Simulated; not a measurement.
How settings move the results for LuPd

```xyz
2
Lattice="3.4150 0.0000 0.0000 0.0000 3.4150 0.0000 0.0000 0.0000 3.4150" Properties=species:S:1:pos:R:3 pbc="T T T"
Lu    0.0000    0.0000    0.0000
Pd    1.7075    1.7075    1.7075
```

Atoms are numbered in the order listed.

The cell is COD entry 1538201, as deposited and not checked against the literature; nothing was relaxed.

Spin polarisation is left out, and whether a magnetic state lies lower isn't shown here.

Spin–orbit coupling is left out, though it moves levels of the heavy atoms by tenths of an eV or more.

Theory: DFT, PBE, all-electron LAPW, scalar-relativistic.

The runs use a Γ-centred 12×12×12 k mesh, Fermi–Dirac smearing of 0.08 eV, basis error target 0.25 meV/atom, no spin polarisation. One setting is then changed at a time.

```
basis error target (meV/atom)  free energy less the base's (meV/atom)  P (GPa)  cutoff chosen (eV)
                  0.25 (base)                                     0.0     2.90                 277
                            3                                     0.5     2.90                 211
                           10                                       ?     2.92                 182
                           30                                       ?     2.96                 156
                          0.1                                     0.0     2.90                 302
```

**Question.** Give the missing entry: row "30", column "free energy less the base's (meV/atom)".

**Answer.** 5.8.

**Question.** What belongs in the row "10", column "free energy less the base's (meV/atom)"?

**Answer.** 1.8.

Run times: 5 timed runs behind this (inputs of 2 atoms) needed 17 to 67 s of wall time each (median 28 s), on one thread (processor not recorded). The program was a development build.
